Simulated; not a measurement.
AgI (zinc blende, space group No. 216) under volume change, DFT-PBE with PAW potentials, scaled uniformly.

| V (Å³/atom) | E − E(relaxed) (meV/atom) | P (GPa) | gap on the k-mesh (eV) |
|---|---|---|---|
| 33.122 | 29.2 | 3.16 | 1.34 |
| 34.214 | 12.1 | 1.90 | 1.34 |
| 35.306 | … | … | … |
| 36.398 | 0.0 | 0.00 | 1.34 |
| 37.490 | 2.5 | -0.71 | 1.35 |
| 38.582 | 9.4 | -1.30 | 1.35 |
| 39.674 | … | … | … |

Fill in the missing entries.


- 35.306, E − E(relaxed) (meV/atom): 2.8
- 35.306, P (GPa): 0.86
- 35.306, gap on the k-mesh (eV): 1.34
- 39.674, E − E(relaxed) (meV/atom): 20.0
- 39.674, P (GPa): -1.78
- 39.674, gap on the k-mesh (eV): 1.35

What does a third-order Birch–Murnaghan fit give for V₀, B₀ and B′?

V₀ = 36.40 Å³/atom, B₀ = 26.0 GPa, B′ = 5.3.

Space group F-43m (zinc blende). Symmetry was held in the PBE relaxation. The run is not spin-polarised. Scalar-relativistic: spin–orbit coupling is off unless named, which matters more the heavier the elements.

Potentials: the later of the program's two PAW sets.
